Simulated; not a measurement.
Eu: collinear spin orders tried at one geometry (relaxed with PBE), each a single point on a coarse k-mesh and not all checked for lower states; spin gives the starting moment in μB.

A:
```yaml
crystal:
  lattice:
    - [3.50426, 0.00000, 0.00000]
    - [0.00000, 3.50426, 0.00000]
    - [0.00000, 0.00000, 3.50426]
  atoms:
    - { symbol: Eu, position: [0.00000, 0.00000, 0.00000], spin: 7.2 }
```

B:
```yaml
crystal:
  lattice:
    - [3.50426, 0.00000, 0.00000]
    - [0.00000, 3.50426, 0.00000]
    - [0.00000, 0.00000, 7.00853]
  atoms:
    - { symbol: Eu, position: [0.00000, 0.00000, 0.00000], spin: 7.2 }
    - { symbol: Eu, position: [0.00000, 0.00000, 0.50000], spin: -7.2 }
```

C:
```yaml
crystal:
  lattice:
    - [0.00000, 3.50426, 3.50426]
    - [3.50426, 0.00000, 3.50426]
    - [3.50426, 3.50426, 0.00000]
  atoms:
    - { symbol: Eu, position: [0.00000, 0.00000, 0.00000], spin: 7.2 }
    - { symbol: Eu, position: [0.50000, 0.50000, 0.50000], spin: -7.2 }
```

Task: Rank these by energy (lowest first), as PBE (plane waves, PAW) gives it.

Result: B (0 meV/atom), A (31 meV/atom), C (77 meV/atom)

Largest site moments (Löwdin): A 7.21, B 7.49, C 7.04 μB.

The 4f shell is in the valence, and the state reached may lie above the lowest one.

Space group Pm-3m (simple cubic), spins aside. The cell is a constructed one: a structure type filled with these elements; neither database checked (COD, Materials Project) lists it. It is not the phase usual at ambient conditions (space group No. 229). Relaxed further in the antiferromagnetic order of B, the cell becomes slightly tetragonal (space group P4/mmm). The PBE relaxation kept the symmetry of its start, as lowered by the spin order. At this level that tetragonal cell is mechanically unstable. The runs shown start from the moments given; the last run of the workflow is antiferromagnetic, chosen from 3 collinear starts compared on coarse meshes (ties went to the first, and starts can fall back to one state), not a proven ground state. Caveat: open 4f shells can settle in a state that is not the lowest. The program gave a warning on the electronic state, which may not be the lowest. No Hubbard U is applied. Scalar-relativistic: spin–orbit coupling is off unless named, which matters more the heavier the elements.

Potentials: the later of the program's two PAW sets.
